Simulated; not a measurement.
A starting guess for C:

```
CELL_PARAMETERS angstrom
      3.70303     0.00000     0.00000
      0.00000     3.70303     0.00000
      0.00000     0.00000     4.27272
ATOMIC_POSITIONS crystal
  C  0.91597 0.08403 0.25000
  C  0.41597 0.41597 0.00000
  C  0.08403 0.91597 0.75000
  C  0.58403 0.58403 0.50000
  C  0.37980 0.82611 0.99700
  C  0.67389 0.87980 0.74700
  C  0.62020 0.17389 0.49700
  C  0.32611 0.12020 0.24700
  C  0.87980 0.67389 0.25300
  C  0.17389 0.62020 0.50300
  C  0.12020 0.32611 0.75300
  C  0.82611 0.37980 0.00300
```

What pressure and largest force component does the unnamed program at the r²SCAN level (PAW) find here?

63.0 GPa and 3.04 eV/Å.

Cell and atoms are relaxed under the start's symmetry. What changes?

The volume grows by 14.9 % and the energy changes by -275 meV/atom; space group P4_32_12. Structure at the end of this first relaxation, on a coarse k-mesh:
```
CELL_PARAMETERS angstrom
      3.79556     0.00000     0.00000
      0.00000     3.79556     0.00000
      0.00000     0.00000     4.67220
ATOMIC_POSITIONS crystal
  C  0.92396 0.07604 0.25000
  C  0.42396 0.42396 0.00000
  C  0.07604 0.92396 0.75000
  C  0.57604 0.57604 0.50000
  C  0.37886 0.83295 0.96637
  C  0.66705 0.87886 0.71637
  C  0.62114 0.16705 0.46637
  C  0.33295 0.12114 0.21637
  C  0.87886 0.66705 0.28363
  C  0.16705 0.62114 0.53363
  C  0.12114 0.33295 0.78363
  C  0.83295 0.37886 0.03363
```

The start of the workflow was typed in or built on a structure type; neither database checked (COD, Materials Project) lists it. It is not the phase usual at ambient conditions (space group No. 194, 227). The r²SCAN relaxation kept the symmetry of its start; its stability against distortions is not shown here.

Potentials: the later of the program's two PAW sets.
